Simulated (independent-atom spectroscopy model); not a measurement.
Simulated microprobe data: single-scattering Monte Carlo (8000 tracks, Dirac elastic cross sections, Joy-Luo stopping), k-ratios against notional pure-element standards, absorption on the way out, no fluorescence or Coster-Kronig feeding. H to Be give no line.

**Question.** At 15 keV and take-off angle 40° a compound of density 7.357 g/cm³ gives the k-ratios Gd Lα 0.404, Si Kα 0.105, Cu Kα 0.386. It holds only these elements. What is its simplest formula?

**Answer.** The composition follows by iterating the matrix correction: GdSi₂Cu₂, with mass fractions Gd 46.2 %, Si 16.5 %, Cu 37.3 %. The matrix corrections, mass fraction over k-ratio, are Gd 1.14, Si 1.57, Cu 0.97; the escaping fractions of the generated X-rays are Gd 0.97, Si 0.48, Cu 0.96.

Run: 0.73 s of CPU time on 1 thread of Intel(R) Xeon(R) Processor @ 2.60GHz (shared host), peak memory 0.87 GiB. The time includes the standards where they had not yet been cached.
